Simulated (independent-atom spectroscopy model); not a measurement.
# Sm₅Co₂: photoelectron survey

Material: Sm₅Co₂, density 7.939 g/cm³ (from a DFT-relaxed cell). Peak areas are calculated for a homogeneous solid (computed cross sections, dipole angular factors, TPP-2M paths, tabulated binding energies of the elements, no chemical shifts). The TPP-2M gap parameter is set to 0, which shortens the paths if the solid is an insulator. Listed are full shells bound by more than 14 eV, with kinetic energy above 150 eV and area above 1 % of the strongest (a doublet is listed only if both partners pass the cuts on binding and kinetic energy, and then whole if its stronger partner passes 1 %); Auger lines and the 2s levels of N, O and F are left out, and shallow levels are bands in real solids.

Input settings:

```yaml
task: "xps"
elements: ["Sm", "Co"]
counts: [5, 2]
density: 7.939   # g/cm^3
photon_energy: 1486.7   # eV
source_analyser_angle: 90   # deg
valence_electrons: 63
tpp_gap_parameter: 0.0   # eV
```

Conditions: photon energy 1486.7 eV, 90° between source and analyser.

Peaks as binding energy (eV) (assignment, relative intensity): 21.3 (Sm 5p, 5.5), 37.4 (Sm 5s, 2.0), 58.9 (Co 3p3/2, 3.5), 59.9 (Co 3p1/2, 1.8), 101.0 (Co 3s, 2.4), 129.0 (Sm 4d, 58.9), 247.4 (Sm 4p3/2, 23.0), 265.6 (Sm 4p1/2, 10.6), 347.2 (Sm 4s, 9.1), 778.1 (Co 2p3/2, 19.9), 793.2 (Co 2p1/2, 10.1), 925.1 (Co 2s, 7.5), 1083.4 (Sm 3d5/2, 100.0), 1110.9 (Sm 3d3/2, 65.0).

Q: How do the shares of the listed intensity compare with the atomic fractions?

A: Sm: 85.8 % of the intensity, 71.4 % of the atoms; Co: 14.2 % of the intensity, 28.6 % of the atoms. Subshell cross sections and mean free paths differ from peak to peak.
